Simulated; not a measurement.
Input file of a DFT run on CmCd2 with the program:

```yaml
crystal:
  lattice:
    - [-1.738784827, 1.738784827, 5.877589694]
    - [1.738784827, -1.738784827, 5.877589694]
    - [1.738784827, 1.738784827, -5.877589694]
  atoms:
    - { symbol: Cm, position: [0.0, 0.0, 0.0], spin: 7.64 }
    - { symbol: Cd, position: [0.3197600487, 0.3197600487, 0.0] }
    - { symbol: Cd, position: [0.6802399513, 0.6802399513, 0.0] }
basis:
  ecutwfc: 420
  ecutrho_ratio: 4
kpoints:
  mp_grid: { grid: [6, 6, 6] }
hamiltonian:
  xc: pbesol
scf:
  occupations: { method: gaussian, width: 0.05 }
output:
  forces: true
  stress: true
  eigenvalues: true
  populations: true
magnetization:
  spin_polarized: true
relax:
  f_tol: 0.01
  max_steps: 40
  cell: { stress_tol: 0.1, fix: [volume] }
```

This is a trial structure made by placing the elements on a prototype's sites, so it needn't be the stable form.

Output, machine lines left out:

```
Pseudopotentials: kind: paw
Pseudopotential: Cm, paw, valence charge 18, recommended cutoff 420 eV (normal), Cm.paw
Pseudopotential: Cd, paw, valence charge 20, recommended cutoff 420 eV (normal), Cd.paw
Crystal: 3 atoms, lattice volume = 71.081 Å³
Basis set: ecut = 420 eV, 1395 PW (Γ), FFT grids on a1+a3, a2+a3, a3, exchange–correlation on 48×48×90 points (8 copies of the dense FFT grid, shifted against one another)
Bands: 40, of which v1, the nominal top of the filled ones, is band 29 counted from 1 (28 counted from 0)
Symmetry: 16 space group operations
Space group: I4/mmm (ITA 139), of the structure as read, at distance tolerance 4.1e-5 Å
Magnetic group: BNS 139.531 (UNI 1191), of the structure as read, at distance tolerance 4.1e-5 Å
k-points: 30 of 216
Initial density: superposition of atomic densities (chi_scale 0.1, normalization cell)
Starting moments: Σ|m| = 7.64 μB on 1 of 3 sites
Initial wavefunctions: pseudopotential atomic-orbital guess
Functional: x = pbesol(κ = 0.804, μ = 0.12346), c = pbesol(β = 0.046)
```

SCF trace (energy estimate counted from the last row; the run made several SCF loops, for ionic steps, more bands or searches for a lower state, numbered loop.iteration):
| iteration | ΔE (eV) | density residual (eV) | M (μB) |
| --- | --- | --- | --- |
| 1.1 | -0.726 | 3.36e0 | 7.573 |
| 1.2 | -0.364 | 1.76e0 | 7.546 |
| 1.3 | -0.014 | 1.15e-1 | 7.405 |
| 1.4 | 3.6e-03 | 6.12e-3 | 7.376 |
| 1.5 | 4.6e-03 | 3.87e-4 | 7.376 |
| 1.6 | 4.6e-03 | 1.07e-4 | 7.380 |
| 1.7 | 4.6e-03 | 6.20e-6 | 7.384 |
| 1.8 | 4.6e-03 | 2.05e-6 | 7.387 |
| 1.9 | 4.6e-03 | 1.24e-7 | 7.387 |
| 1.10 | 4.6e-03 | 9.37e-9 | 7.387 |
| 1.11 | 4.6e-03 | 3.07e-9 | 7.387 |
| 2.1 | 2.5e-03 | 1.17e-4 | 7.369 |
| 2.2 | 2.3e-03 | 3.85e-5 | 7.365 |
| … | … | … | … |
| 6.5 | 0.000 | 1.85e-10 | 7.329 |
| 6.6 | 0.000 | 6.97e-11 | 7.329 |
| 6.7 | 0.000 | 1.61e-10 | 7.329 |
| 6.8 | 0.000 | 9.03e-12 | 7.329 |

```
SCF converged after 8 iterations
Magnetization: 7.3293 μB (32.6647 up, 25.3353 down)
Absolute magnetization: 7.3592 μB (∫|ρ↑−ρ↓|, with the PAW one-centre terms)
Per-site moments (μB) at R_I (Å): [(6.91294, 1.34111), (0.00553, 1.22209), (0.00553, 1.22209)]
Free energy (F): -32362.369599 eV
E sigma→0 (E₀):  -32362.367944 eV
Entropy (-TS):   -0.003309 eV (-1.103 meV/atom)
Fermi energy:    15.238112 eV
--- Forces (eV/Å), atoms counted from 1 ---
  atom   1  Cm     0.00000000     0.00000000     0.00000000
  atom   2  Cd     0.00000000     0.00000000    -0.00248708
  atom   3  Cd     0.00000000     0.00000000     0.00248708
--- Stress (GPa, compression-positive) ---
       -0.139348       0.000000       0.000000
        0.000000      -0.139348       0.000000
        0.000000       0.000000      -0.147195
  P = ⅓ Tr σ = -0.1420 GPa (-1.420 kbar)
--- Relaxed structure (5 steps of the walk, 4 accepted, 1 SCFs on fresh bases) ---
  F+E_penalty+E_count = -32362.36959869 eV   max|allowed force component| = 2.487e-3 eV/Å   (the final SCF, on the basis selected at the relaxed cell)
  cell:  # Å, volume = 71.0806 Å³
    - [-1.72059, 1.72059, 6.00259]
    - [1.72059, -1.72059, 6.00259]
    - [1.72059, 1.72059, -6.00259]
  atoms:
    - { symbol: Cm, position: [0.00000, 0.00000, 0.00000] }
    - { symbol: Cd, position: [0.32039, 0.32039, 0.00000] }
    - { symbol: Cd, position: [0.67961, 0.67961, 0.00000] }
--- Löwdin populations: 3 sites ---
  site symbol       q [e]    m [muB]
     0     Cm     18.9149     7.3484
     1     Cd     19.1323    -0.0207
     2     Cd     19.1323    -0.0207
```

In short (PBEsol): energy lowered by 1.5 meV/atom, pressure -0.1 GPa, gap on the mesh zero (metallic), site spin moments Cm 6.91 μB.

It took about 110 core-seconds on a shared host.

Total energies depend on the potentials used, so only differences within one code and one set of settings carry meaning.

Without a U the 5f levels of Cm lie too near the Fermi level, so their share of the states there, and what hangs on it, is overstated. Spin–orbit coupling, which matters for such heavy elements, is left out. Site moments are of spin, integrated over atomic spheres. No antiparallel order was tried. The k-mesh is coarse, so small energy differences aren't converged.
